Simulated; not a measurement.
Ge2H:
```yaml
crystal:
  lattice:
    - [3.99750, 0.00000, 0.00000]
    - [-1.99875, 3.46194, 0.00000]
    - [0.00000, 0.00000, 40.00000]
  atoms:
    - { symbol: Ge, position: [0.66667, 0.33333, 0.45004] }
    - { symbol: Ge, position: [0.00000, 0.00000, 0.46957] }
    - { symbol: Ge, position: [0.00000, 0.00000, 0.53043] }
    - { symbol: Ge, position: [0.33333, 0.66667, 0.54996] }
    - { symbol: H, position: [0.66667, 0.33333, 0.41155] }
    - { symbol: H, position: [0.33333, 0.66667, 0.58845] }
```
The layer is periodic in x and y and isolated along z.

Relaxed with r²SCAN+D4. Special points in fractions of this cell's reciprocal vectors: Γ (0.000, 0.000, 0.000); M (0.500, 0.000, 0.000); K (0.333, 0.333, 0.000).

Question: List the band energies nearest the valence-band maximum at these points for r²SCAN+D4 with spin–orbit coupling (plane waves, PAW).

Answer: In eV from the valence-band maximum; about four levels below and three above (degenerate sets whole), none deeper than 8.9 eV; points with the same levels are listed once.

| k | below | above |
|---|---|---|
| Γ | -0.19 -0.19 0.00 0.00 | 0.97 0.97 1.38 1.38 |
| M | -2.41 -2.41 -1.65 -1.65 | 1.61 1.61 1.82 1.82 |
| K | -3.44 -3.44 -2.45 -2.45 | 3.38 3.38 3.44 3.44 3.44 3.44 |

Space group P-3m1 (diamond (111) sheet of 2 bilayers). The layer was typed in or built on a layer type; whether it exists free-standing was not checked. Symmetry was held in the r²SCAN+D4 relaxation; its stability against distortions is not shown here.

Potentials: the later of the program's two PAW sets.
